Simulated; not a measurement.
CdTe:
```xyz
2
Lattice="0.0000 3.0616 3.0616 3.0616 0.0000 3.0616 3.0616 3.0616 0.0000" Properties=species:S:1:pos:R:3 pbc="T T T"
Cd     0.0000     0.0000     0.0000
Te     3.0616     3.0616     3.0616
```

Relaxed with PBE. Special points in fractions of this cell's reciprocal vectors: Γ (0.000, 0.000, 0.000); X (0.500, 0.000, 0.500); U (0.625, 0.250, 0.625); K (0.375, 0.375, 0.750); L (0.500, 0.500, 0.500); W (0.500, 0.250, 0.750).

**Question.** List the band energies nearest the Fermi level at these points for the unnamed program at the PBE level (PAW).

**Answer.** In eV from the Fermi level; about four levels below and three above (degenerate sets whole), none deeper than 8.9 eV; points with the same levels are listed once.

| k | below | above |
|---|---|---|
| Γ | -8.19 -8.19 -8.19 -0.42 -0.42 -0.42 | 0.33 7.20 7.20 7.20 |
| X | -3.99 -1.99 -1.99 -1.22 | 4.34 9.13 9.13 |
| U | -7.64 -3.75 -3.51 -1.39 | 0.77 5.54 6.94 |
| L | -8.26 -8.11 -8.11 -5.05 | 0.00 0.00 2.77 |
| W | -7.58 -3.31 -3.11 -3.11 | 2.36 4.77 6.70 6.70 |

Space group Fm-3m (rock salt). This is a known high-pressure phase of the composition, computed here at zero pressure and temperature. Symmetry was held in the PBE relaxation; whether a distortion lowers the energy is not shown. Spin–orbit coupling is left out wherever it is not named.

Potentials: the later of the program's two PAW sets.
